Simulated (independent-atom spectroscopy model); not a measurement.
X-ray fluorescence of NaTcO₄

Material: NaTcO₄, density 3.752 g/cm³ (from a cell in the Crystallography Open Database). Calculated with the Sherman equation for a thick sample under monochromatic light: primary fluorescence only, ideal detector. Only a fixed set of main lines is modelled (Kα, Kβ; from Sc Lℓ, Lη, Lα, Lβ1-4,6,15, Lγ1-3; from Gd Mα and Mβ, which are rough), and Siegbahn partners within 80 eV are merged at their weighted mean. Lines under 1 keV or 0.3 % are left out.

Conditions: 20.216 keV photons, incidence 60°, take-off 40° from the surface.

```
energy (keV)  assignment  relative intensity  depth (μm)
       1.041    Na Kα1,2                0.47        0.42
       2.133       Tc Lℓ                 2.7         2.0
       2.249       Tc Lη                0.84         2.3
       2.424    Tc Lα1,2               100.0         2.8
       2.537      Tc Lβ1                36.8         3.2
       2.609      Tc Lβ6                0.80         3.4
       2.610    Tc Lβ3,4                25.5         3.4
       2.675   Tc Lβ2,15                 5.7         3.7
       2.791      Tc Lγ1                0.86         1.7
       3.004    Tc Lγ2,3                 1.8         1.5
```

The depth is the 1/e sampling depth of each line in this geometry.

Q: How do the shares of the listed intensity compare with the atomic fractions?

A: Tc: 99.7 % of the intensity, 16.7 % of the atoms; Na: 0.3 % of the intensity, 16.7 % of the atoms. Excitation, fluorescence yield and absorption in the matrix differ from line to line. No peak is listed for O (not excited, outside the range or under the cut).
